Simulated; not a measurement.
MgTe in space group P4/nmm (No. 129; Mg on 2c, Te on 2a), plane-wave PAW PBE+D3(BJ), all energies at zero smearing, with the estimated change up to a 700 eV cutoff added, with one set of potentials and settings (totals compare only within such a set). Cell of 4 atoms (2 Mg, 2 Te): -17810.582 eV.

```csv
element,reference phase,E (eV/atom)
Mg,"P6_3/mmc, 2 atoms in the cell",-1924.0946
Te,"P3_221, 3 atoms in the cell",-6980.4930
```

Formation energy per atom, worked out: (-17810.582 − 2×(-1924.0946) − 2×(-6980.4930))/4 = -0.352 eV/atom (-34 kJ per mol of atoms), at 0 K, without zero-point energy or fitted corrections.

The cell is a constructed one: a structure type filled with these elements; neither database checked (COD, Materials Project) lists it. COD files the formula under space group No. 186. Its standing as an ambient phase is unchecked. The cell was relaxed with PBE+D3(BJ) under the symmetry of its start; its stability against distortions is not shown here. The references are the lowest solids computed at this level, not always the standard phases. Spin–orbit coupling is left out wherever it is not named.

Potentials: the earlier of the program's two PAW sets.
